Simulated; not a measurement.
Given:

BaO:
```cif
data_BaO
_chemical_formula_sum 'Ba1 O1'
_space_group_name_H-M_alt 'P 1'
_space_group_IT_number 1
_cell_length_a 3.91998
_cell_length_b 3.91998
_cell_length_c 3.91998
_cell_angle_alpha 60.000
_cell_angle_beta 60.000
_cell_angle_gamma 60.000
loop_
_space_group_symop_operation_xyz
  'x, y, z'
loop_
_atom_site_label
_atom_site_type_symbol
_atom_site_fract_x
_atom_site_fract_y
_atom_site_fract_z
_atom_site_occupancy
Ba1 Ba 0.00000 0.00000 0.00000 1
O1 O 0.50000 0.50000 0.50000 1
```

This is the r²SCAN-relaxed structure.

### Question
All from DFT-r²SCAN with PAW potentials, unless another level is named. Predict the Poisson's ratio.

### Answer
0.29.

### Question
And the elastic constants (relaxed ions, GPa)?

### Answer
C11 = 131, C12 = 48.1, C44 = 34.5.

Space group Fm-3m (rock salt). The cell was relaxed with r²SCAN under the symmetry of its start. Spin–orbit coupling is left out wherever it is not named.

Potentials: the earlier of the program's two PAW sets. The files were generated under PBE; for other functionals the program regenerates the frozen cores, and for LDA and PBEsol the local potential too.
